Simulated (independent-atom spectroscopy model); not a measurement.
Simulated ion backscattering from a thin film (Rutherford cross sections with L'Ecuyer screening, mean atomic weights, no energy loss or resonances); ideal resolution, and atoms about as light as the ion give no peak. Conditions: 2 MeV ⁴He ions, scattering angle 160°.

Problem. Every element of the compound shows at least one peak. Which elements are present, and in what ratio?

```tsv
energy (keV)	relative intensity
1208	32.6
1356	29.3
1514	100.0
```

In this model the signal per atom, relative to the largest, is 0.326 for the peak at 1208, 0.587 for the peak at 1356, 1.00 for the peak at 1514.

Solution. CaFe₂P₂. Assignments: 1208 P, 1356 Ca, 1514 Fe. Intensity over signal per atom gives P 32.6/0.326 ≈ 100, Ca 29.3/0.587 ≈ 50, Fe 100.0/1.00 ≈ 100, in the ratio 2 : 1 : 2.
